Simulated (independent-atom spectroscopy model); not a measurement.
**Neutron scattering length density of Ba₃Al₄Pt₄**

Material: Ba₃Al₄Pt₄, density 8.05 g/cm³ (from a DFT-relaxed cell). Computed from tabulated neutron scattering lengths and cross sections; absorption goes as the wavelength, and magnetic scattering is left out.

Wavelength 1.54 Å.

| Item | Value |
| --- | --- |
| Scattering length density | 2.51 × 10⁻⁶ Å⁻² |
| Critical q | 0.0112 Å⁻¹ |
| Absorption coefficient | 0.145 cm⁻¹ |
| Incoherent coefficient | 0.00374 cm⁻¹ |
| N × coherent cross section (no crystal structure) | 0.231 cm⁻¹ |
| 1/e length, absorption and incoherent | 67.2 mm |
| X-ray scattering length density at Cu Kα (rₑNΣf₁, Henke) | 53.9 × 10⁻⁶ Å⁻² |
